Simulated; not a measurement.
## Calculated ¹¹B NMR of the central transition for BH₅NCl

Cell: a computed structure from the Materials Project (it need not be an observed phase), taken as it stands.

```yaml
crystal:
  lattice:
    - [3.53365, -3.07110, 0.00000]
    - [3.53365, 3.07110, 0.00000]
    - [0.00000, 0.00000, 8.67051]
  atoms:
    - { symbol: B, position: [0.14623, 0.85377, 0.47942] }
    - { symbol: B, position: [0.85377, 0.14623, 0.97942] }
    - { symbol: H, position: [0.79535, 0.20465, 0.45487] }
    - { symbol: H, position: [0.20465, 0.79535, 0.95487] }
    - { symbol: H, position: [0.98853, 0.24668, 0.61050] }
    - { symbol: H, position: [0.75332, 0.01147, 0.61050] }
    - { symbol: H, position: [0.01147, 0.75332, 0.11050] }
    - { symbol: H, position: [0.24668, 0.98853, 0.11050] }
    - { symbol: H, position: [0.03001, 0.68224, 0.40704] }
    - { symbol: H, position: [0.31776, 0.96999, 0.40704] }
    - { symbol: H, position: [0.96999, 0.31776, 0.90704] }
    - { symbol: H, position: [0.68224, 0.03001, 0.90704] }
    - { symbol: N, position: [0.90407, 0.09593, 0.54486] }
    - { symbol: N, position: [0.09593, 0.90407, 0.04486] }
    - { symbol: Cl, position: [0.33929, 0.66071, 0.65102] }
    - { symbol: Cl, position: [0.66071, 0.33929, 0.15102] }
```

Atoms are numbered from 1 in the order listed; like atoms form one site, named after its first atom.

The numbers come from a DFT calculation (r2SCAN, plane waves and PAW, scalar-relativistic, 500 eV cutoff, Γ-centred 7×7×4 k-points, Fermi–Dirac smearing 0.05 eV).

¹¹B has I = 3/2 and Q = 40.59 mb (Pyykkö 2018); at 14.1 T its Larmor frequency is ν₀ = 192.6 MHz. Only the quadrupole interaction is simulated: positions count from each site's isotropic chemical shift, and J coupling is left out, as are shift anisotropy and dipolar coupling, which fast spinning averages.

(1) What does the ¹¹B spectrum (fast magic-angle spinning) show for each site?

## Answers

(1) 

| site | first shell | C_Q (MHz) | η | P_Q (MHz) | δ_QIS (ppm) | breadth (kHz) |
| --- | --- | --- | --- | --- | --- | --- |
| B | 2 H at 1.21 Å, 1 N at 1.59 Å, 1 Cl at 1.90 Å | -2.25 | 0.81 | 2.49 | -4.18 | 1.82 |

δ_QIS = −(ν_Q²/30ν₀²)[I(I+1) − 3/4](1 + η²/3) × 10⁶ ppm with ν_Q = 3|C_Q|/[2I(2I−1)]; it falls as 1/B₀² in ppm, and the breadth as 1/B₀ in kHz.

The largest force is 0.3 eV/Å, so the atoms aren't at the calculated equilibrium and relaxing them would move these values.

Hardware: 1 thread of Arm Neoverse V2 (aarch64; 8 cores open to the job, memory cap 2.5 GiB, no GPU), a shared host with a load of 0.8 a core. Wall time 80 s, CPU time 80 s, peak memory 0.82 GiB.
